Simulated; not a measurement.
MgO:
```yaml
crystal:
  lattice:
    - [3.45109, 0.00000, 0.00000]
    - [-1.72555, 2.98874, 0.00000]
    - [0.00000, 0.00000, 4.13767]
  atoms:
    - { symbol: Mg, position: [0.66667, 0.33333, 0.75000] }
    - { symbol: Mg, position: [0.33333, 0.66667, 0.25000] }
    - { symbol: O, position: [0.66667, 0.33333, 0.25000] }
    - { symbol: O, position: [0.33333, 0.66667, 0.75000] }
```

x, y and z are the axes in which the lattice vectors are written.

**Question.** Give the high-frequency dielectric tensor and the Born effective charge tensors of the independent atoms from DFPT, the unnamed program at the LDA level (PAW).

**Answer.** 
ε∞:
```
3.00  0.00  0.00
0.00  3.00  0.00
0.00  0.00  3.02
```
Z* of atom 1 (Mg), rows: field, columns: displacement, in e:
```
1.77  0.00  0.00
0.00  1.77  0.00
0.00  0.00  2.00
```
Z* of atom 3 (O), rows: field, columns: displacement, in e:
```
-1.77   0.00   0.00
 0.00  -1.77   0.00
 0.00   0.00  -2.00
```

Space group P6_3/mmc. The first step of the workflow began from a Materials Project structure, measured or hypothetical; the Crystallography Open Database copy checked does not list it. It is not the phase usual at ambient conditions (space group No. 225). Symmetry was held in the LDA relaxation; phonons on a q-mesh show no instability.

Potentials: the later of the program's two PAW sets.
